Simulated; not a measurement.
Q: Ca$_{3}$SnO (anti-perovskite, Pm-3m) is relaxed with PBEsol (plane waves, PAW). What lattice parameters of the conventional cell result?

A: a = 4.775 Å.

Q: Is it a metal or does it have a gap at this level?

A: No gap at this level.

The workflow started from an entry of the Crystallography Open Database (COD). Its standing as an ambient phase is unchecked. The PBEsol relaxation kept the symmetry of its start; its stability against distortions is not shown here. Spin–orbit coupling is left out wherever it is not named.

Potentials: the later of the program's two PAW sets.
